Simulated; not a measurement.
InPd (CsCl type, Pm-3m), a = 3.2145 Å, b = 3.2145 Å, c = 3.2145 Å, α = 90.00°, β = 90.00°, γ = 90.00°.

Relaxed with LDA.

### Question
Decompose the optical modes at the zone centre into irreducible representations, and say which are infrared and Raman allowed.

### Answer
Point group m-3m: Γ_opt = T1u. Infrared: T1u. Raman: none.

### Question
Assign frequencies (DFPT, LDA (plane waves, PAW)).

### Answer
T1u 150 cm⁻¹.

The LDA relaxation kept the symmetry of its start; of distortions, only those at the zone centre were tested. The run is not spin-polarised. As this level gives no gap, phonon frequencies hold no LO–TO term and depend on the k-mesh and smearing (Fermi–Dirac, 0.1 eV here).

Potentials: the later of the program's two PAW sets.
